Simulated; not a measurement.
With PBE in a plane-wave PAW code, WS₂ in the trigonal phase (R3m; W on 3a, S on 3a, S on 3a) relaxes to a = 3.188 Å, c = 22.473 Å. W has 6 nearest neighbours from 2.42 Å (trigonal prismatic); S on 3a has 3 nearest neighbours from 2.42 Å (trigonal pyramidal); S on 3a has 3 nearest neighbours from 2.42 Å (trigonal pyramidal). Against the elements it lies at -0.83 eV/atom, with no fitted shifts.

It is gapped at this level: 1.64 eV (indirect). HSE06 on the same cell gives 2.14 eV. The hole mass is 0.88, 1.5, 1.5 mₑ (principal values).

The cell is a constructed one: a structure type filled with these elements; the Crystallography Open Database files this formula in space group No. 160, but the cells were not matched. It is not the phase usual at ambient conditions (space group No. 194). The PBE relaxation kept the symmetry of its start; its stability against distortions is not shown here. No spin polarisation was allowed. The volume moved by 21 % from the start of the relaxation. A crystal of weakly bound layers computed without a dispersion correction: the cell and the soft elastic constants depend strongly on that. The references are the lowest solids computed at this level, not always the standard phases. Spin–orbit coupling is left out wherever it is not named.

Potentials: the later of the program's two PAW sets.
